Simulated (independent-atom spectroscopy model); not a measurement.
**X-ray reflectivity of ZnSe / Ta / Sc / SiO₂**

Calculated: specular X-ray reflectivity by Parratt recursion with Névot-Croce roughness and Henke factors; no beam divergence or background; θ is the grazing angle of incidence, not 2θ. Photon energy 17479.3 eV; layers from the top.

```
layer  density (g/cm³)  thickness (nm)  roughness of its top (nm)
 ZnSe             4.95            6.73                       0.95
   Ta            14.94            35.1                       0.97
   Sc             2.83            55.5                       0.95
 SiO₂              2.2       substrate                       0.31
```

```csv
θ (°),log₁₀ R
0.06,-0.02
0.07,-0.03
0.08,-0.03
0.09,-0.04
0.1,-0.04
0.11,-0.05
0.12,-0.06
0.13,-0.07
0.14,-0.08
0.15,-0.09
0.16,-0.11
0.17,-0.13
0.18,-0.17
0.19,-0.21
0.2,-0.26
0.21,-0.34
0.22,-0.45
0.23,-0.64
0.24,-0.90
0.25,-1.09
0.26,-1.37
0.27,-1.27
0.28,-1.40
0.29,-1.75
0.3,-1.57
0.31,-1.52
0.32,-1.86
0.33,-2.11
0.34,-1.86
0.35,-1.85
0.36,-2.24
0.37,-2.67
0.38,-2.35
0.39,-2.25
0.4,-2.55
0.41,-3.29
0.42,-3.25
0.43,-2.87
0.44,-2.92
0.45,-3.26
0.46,-4.50
0.47,-4.36
0.48,-3.65
0.49,-3.38
0.5,-3.51
0.51,-3.83
0.52,-5.13
0.53,-4.01
0.54,-3.61
0.55,-3.52
```

The reflectivity stays below one half from 0.21° on. Away from its ends the grid shows 7 minima deeper than 0.02 in log₁₀ R, and log₁₀ R is -3.5 at 0.55°. Above the critical angle this step would barely resolve the fastest fringes.
